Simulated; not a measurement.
Nb₂SiB₂ and its competing phases

Method: DFT PBE, scalar-relativistic, plane waves, PAW. Settings: cutoff 420 eV, Γ-centred meshes spaced at most about 0.3 Å⁻¹, and about 0.25 Å⁻¹ or finer for metals (2π included), Gaussian smearing. No spin polarisation.

Formation energies are uncorrected and refer to the elements' standard structures at the same level.

Temperature and zero-point effects are left out.

The competitors are the elements and 14 reference phases of this chemical system (from databases or known types, among them Nb2B3, Nb3B2, Nb3B4, Nb3Si, Nb3Si2, Nb5B6, Nb5Si3, Nb5Si3B), relaxed at the same level; other known phases may be missing.

The candidate was reached from: TbAl2Si2 type (P-3m1).

```xyz
5
Lattice="4.0675 0.0000 0.0000 -2.0338 3.5226 0.0000 0.0000 0.0000 4.6179" Properties=species:S:1:pos:R:3 pbc="T T T"
Nb    0.0000    2.3484    1.1908
Nb    2.0338    1.1742    3.4270
Si    0.0000    0.0000    0.0000
B     0.0000    2.3484    3.4699
B     2.0338    1.1742    1.1479
```

Q: Is it stable, and against what?

A: Not stable. Its formation energy is 0.085 eV/atom. The lowest competing mixture at this composition is this:

```
phase       space group  source  share of atoms  ΔE_f (eV/atom)
Nb3B4     Immm (No. 71)     COD          0.7000          -0.795
NbSi2  P6_422 (No. 181)     COD          0.3000          -0.558
```

The mixture lies at -0.724 eV/atom, and the candidate lies 0.81 eV/atom above it. The candidate matches no cell in the subsets of the Crystallography Open Database and the Materials Project at hand. A phase this far over the hull is unlikely to be made.
